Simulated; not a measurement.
**How far is this GaSb from the hull?**

Method: DFT PBE, scalar-relativistic, plane waves, PAW. All cells share a 420 eV cutoff and Γ-centred k meshes spaced at most about 0.3 Å⁻¹ (about 0.25 or finer for metals, 2π included). No spin polarisation.

Formation energies are uncorrected and refer to the elements' standard structures at the same level.

Temperature and zero-point effects are left out. Weakly bound directions are ill-defined at this level, which has no dispersion term (P4/nmm), and this can change margins and order among such cells. Spin–orbit coupling, which can matter for Sb, is left out.

The competitors are the elements and 3 reference phases of this chemical system (from databases or known types: Ga3Sb, GaSb, GaSb3), relaxed at the same level; other known phases may be missing.

The candidate was reached from: random cell.

```cif
data_structure
_symmetry_space_group_name_H-M 'P4/nmm:1'
_symmetry_Int_Tables_number 129
_cell_length_a 4.5469
_cell_length_b 4.5469
_cell_length_c 4.9900
_cell_angle_alpha 90.000
_cell_angle_beta 90.000
_cell_angle_gamma 90.000
_cell_volume 103.16
loop_
_atom_site_label
_atom_site_type_symbol
_atom_site_symmetry_multiplicity
_atom_site_Wyckoff_symbol
_atom_site_fract_x
_atom_site_fract_y
_atom_site_fract_z
_atom_site_occupancy
Ga1 Ga 2 b 0.00000 0.00000 0.50000 1
Sb1 Sb 2 c 0.50000 0.00000 0.15916 1
```

Task: Where does it stand against these competitors?

Result: Not the lowest form: another structure of the same formula lies lower. Its formation energy is 0.018 eV/atom. The lowest competing phase at this composition is this:

```csv
phase,space group,source,share of atoms,ΔE_f (eV/atom)
GaSb,F-43m (No. 216),COD,1.0000,-0.166
```

The candidate lies 184 meV/atom above this phase. The candidate matches no cell in the subsets of the Crystallography Open Database and the Materials Project at hand. It is metastable at best. Whether it is a true minimum wasn't tested by phonons. It has the anti-litharge type.
